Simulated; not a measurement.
Input file for the unnamed code:

Unnamed-code input:
```yaml
crystal:
  lattice:
    - [3.1496435948, 0.0, 0.0]
    - [0.0, 3.1496435948, 0.0]
    - [0.0, 0.0, 3.1496435948]
  atoms:
    - { symbol: Te, position: [0.0, 0.0, 0.0] }
kpoints:
  mp_grid: { grid: [13, 13, 13] }
  band_path:
    path:
      - [[0.0, 0.0, 0.0], [0.0, 0.5, 0.0], [0.5, 0.5, 0.0], [0.0, 0.0, 0.0], [0.5, 0.5, 0.5], [0.0, 0.5, 0.0]]  # Γ-X-M-Γ-R-X
      - [[0.5, 0.5, 0.5], [0.5, 0.5, 0.0]]  # R-M
    npoints: 18
basis: { xc_grid: 2 }
hamiltonian:
  xc: pbesol
  pseudopotentials: { paw: { folder: ./paw }, kind: paw }
scf:
  n_extra_bands: 8
  convergence: { dr2_threshold: 0.0000000001 }
  occupations: { method: gaussian, width: 0.05 }
checkpoint: { write: metal.run }
output:
  forces: true
  stress: true
  eigenvalues: true
  cutoff_correction: 700 eV
  dos:
    e_range: [-15.0, 12.0]
    de: 0.05
    nscf_kmesh: { grid: [20, 20, 20] }
    projected: { site_lists: { cell: [Te] } }
```

Output (shortened):

```
Pseudopotentials: kind: paw
Pseudopotential: Te, paw, valence charge 16
Functional definition: PBEsol
Crystal: 1 atoms, lattice volume = 31.245 Å³
Basis set: ecut = 420 eV, 619 PW (Γ), exchange–correlation on 48×48×48 points (8 copies of the dense FFT grid, shifted against one another)
Bands: 16, of which v1, the nominal top of the filled ones, is band 8 counted from 1 (7 counted from 0)
Symmetry: 48 space group operations
Space group: Pm-3m (ITA 221), of the structure as read, at distance tolerance 3.1e-5 Å
k-points: 84 of 2197
PAW frozen core: Te, regenerated for the run's functional, and the local potential with it
Initial density: superposition of atomic densities (chi_scale 0.1, normalization cell)
Initial wavefunctions: pseudopotential atomic-orbital guess
Eigensolver: davidson
Functional: x = pbesol(κ = 0.804, μ = 0.12345679012345678), c = pbesol(β = 0.046)
SCF iter   1: F=—  HF=-6901.582125 eV  |F-HF|=—  |Δ(HF+E_count)|=         —  Δρ=9.66e-3  dr2=2.22e-2  ethr=3.10e-3  ⟨swp⟩=7.2  Hψ=9570  notcnv=0  defer=29
all-band conjugate gradients solve this SCF's bands
preconditioner: auto → none
SCF iter   2: F=—  HF=-6901.580085 eV  |F-HF|=—  |Δ(HF+E_count)|=   2.04e-3  Δρ=4.63e-3  dr2=4.91e-3  ethr=1.39e-4  ⟨swp⟩=2.1  Hψ=2470  notcnv=0  defer=225
SCF iter   3: F=—  HF=-6901.580002 eV  |F-HF|=—  |Δ(HF+E_count)|=   8.34e-5  Δρ=2.07e-4  dr2=8.06e-6  ethr=3.07e-5  ⟨swp⟩=1.0  Hψ=1119  notcnv=0  defer=225
SCF iter   4: F=—  HF=-6901.580013 eV  |F-HF|=—  |Δ(HF+E_count)|=   1.13e-5  Δρ=5.98e-5  dr2=4.86e-7  ethr=5.04e-8  ⟨swp⟩=3.3  Hψ=1985  notcnv=0  defer=225
SCF iter   5: F=—  HF=-6901.580014 eV  |F-HF|=—  |Δ(HF+E_count)|=   6.09e-7  Δρ=1.43e-5  dr2=6.72e-8  ethr=3.04e-9  ⟨swp⟩=2.8  Hψ=1940  notcnv=0  defer=225
SCF iter   6: F=—  HF=-6901.580014 eV  |F-HF|=—  |Δ(HF+E_count)|=   3.22e-8  Δρ=1.78e-6  dr2=7.34e-10  ethr=4.20e-10  ⟨swp⟩=2.8  Hψ=1908  notcnv=0  defer=225
SCF iter   7: F=-6901.580014 eV  HF=-6901.580014 eV  |F-HF|=1.82e-11  |Δ(HF+E_count)|=  1.52e-10  Δρ=5.07e-7  dr2=5.63e-11  ethr=1.00e-12  ⟨swp⟩=11.9  Hψ=7152  notcnv=0
SCF 1 converged in 7 iterations: F = -6901.580014 eV  dr2 = 5.63e-11
NSCF: frozen V_eff on 110 k-points
NSCF: frozen V_eff on 286 k-points
SCF converged after 7 iterations
Free energy (F): -6901.580014 eV
Harris-Foulkes:  -6901.580014 eV  (|F-HF|=1.82e-11)
Internal energy: -6901.579174 eV  (E = F + TS)
E sigma→0 (E₀):  -6901.579594 eV
Entropy (-TS):   -0.000840 eV (-0.840 meV/atom)
Estimated correction to a cutoff of 700 eV: -0.001393 eV
Fermi energy:    10.042513 eV
--- Per-component energies (eV) ---
  E_band       = -249.299045
  E_kinetic    = 172.280509
  E_local      = -1540.937377  (includes V_loc(G=0)·N_el)
  E_nonlocal   = 66.680442
  E_hartree    = 773.336323
  E_xc         = -122.137398
  E_vxc        = -102.588250  (∫ρ·V_xc dr)
  E_paw        = -4590.805231  (= ΣΔE_a)
  E_vpaw       = -391.407321  (= ΣTr[D̂ρ^β])
  E_aug_tail   = 0.000088  (compensation charges beyond the density's cutoff)
  E_ewald      = -1660.371342
  E_core_change = 0.374811  (= ΣΔE_core)
  E_smearing   = -0.000840  (= −TS)
  E_closure    = 0.000000  (closes the sum)
  Σ components = -6901.580014   (vs F -6901.580014, Δ=0.00e0)
  [band-id]    e_kinetic+e_local+e_nonlocal+2·e_hartree+e_vxc+e_vpaw+e_augmentation_tail = -249.299262   (vs E_band -249.299045, Δ=-2.17e-4)
--- Forces (eV/Å), atoms counted from 1 ---
  atom   1  Te     0.00000000     0.00000000     0.00000000
  max |Σ_I F_I| component: 0.0 eV/Å
--- Stress (GPa, compression-positive) ---
       -0.003607       0.000000       0.000000
        0.000000      -0.003607       0.000000
        0.000000       0.000000      -0.003607
  P = ⅓ Tr σ = -0.0036 GPa (-0.036 kbar)
  The stress holds the Pulay correction. Without it, at fixed plane waves, as pw.x and ABINIT print it: P = -0.0366 GPa
  The stress includes an estimate of the error left by incomplete SCF convergence (largest component 0.0002 GPa).
--- Band table (eV; the first three rows and the last of 84) ---
  k-point 0: bands = ["-27.4369", "-27.4369", "-27.3659", "-27.3659", "-27.3659", "-4.0313", "11.1866", "11.1866", "11.1866", "16.0423", "16.0423", "16.4553", "27.7976", "27.7976", "27.7976", "28.5660"]
  k-point 1: bands = ["-27.4368", "-27.4329", "-27.3670", "-27.3670", "-27.3659", "-3.9575", "10.3346", "11.2538", "11.2538", "16.1115", "16.3578", "17.2235", "26.8936", "26.8936", "27.0809", "27.7605"]
  k-point 2: bands = ["-27.4364", "-27.4217", "-27.3698", "-27.3698", "-27.3656", "-3.7406", "8.7066", "11.4479", "11.4479", "16.3171", "16.6170", "19.2703", "25.2768", "25.2768", "25.6998", "26.2496"]
  k-point 83: bands = ["-27.4021", "-27.4021", "-27.4021", "-27.3291", "-27.3291", "1.6096", "6.8508", "6.8508", "6.9062", "14.1963", "14.3656", "14.3656", "17.2139", "32.0052", "32.0052", "32.3659"]
  band table: 16 of 16 bands, residual norms ≤ 1.0e-3 eV
```

Cost: about 18 core-seconds (a rough figure) on shared cores.

The start of the workflow was typed in or built on a structure type; neither database checked (COD, Materials Project) lists it. It is not the phase usual at ambient conditions (space group No. 152). The cell was relaxed with PBEsol under the symmetry of its start; its stability against distortions is not shown here. Spin–orbit coupling is left out wherever it is not named.

Potentials: the earlier of the program's two PAW sets. The files were generated under PBE; for other functionals the program regenerates the frozen cores, and for LDA and PBEsol the local potential too.

The unnamed code is a plane-wave DFT program.
